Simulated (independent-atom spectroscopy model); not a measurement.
Sr₂La₆Cu₃IrO₁₆: ion backscattering

Material: Sr₂La₆Cu₃IrO₁₆, density 7.038 g/cm³ (from a DFT-relaxed cell). Simulated ion backscattering from a thin film (Rutherford cross sections with L'Ecuyer screening, mean atomic weights, no energy loss or resonances); ideal resolution, and atoms about as light as the ion give no peak.

Input settings:

```yaml
task: "rbs"
elements: ["Sr", "La", "Cu", "Ir", "O"]
counts: [2, 6, 3, 1, 16]
density: 7.038   # g/cm^3
ion: "Li"
ion_energy: 3.0   # MeV
scattering_angle: 160   # deg
```

Conditions: 3 MeV ⁷Li ions, scattering angle 160°.

```
energy (keV)  assignment  relative intensity  kinematic factor  cross section (b/sr)
         482           O                 3.6            0.1607                0.0588
        1951          Cu                12.8            0.6504                  1.13
        2197          Sr                14.8            0.7325                  1.95
        2466          La               100.0            0.8219                  4.40
        2604          Ir                30.3            0.8679                  8.01
```

Question: How do the shares of the listed intensity compare with the atomic fractions?

Answer: La: 61.9 % of the intensity, 21.4 % of the atoms; Ir: 18.8 % of the intensity, 3.6 % of the atoms; Sr: 9.2 % of the intensity, 7.1 % of the atoms; Cu: 7.9 % of the intensity, 10.7 % of the atoms; O: 2.2 % of the intensity, 57.1 % of the atoms. The Rutherford cross section grows roughly as Z².
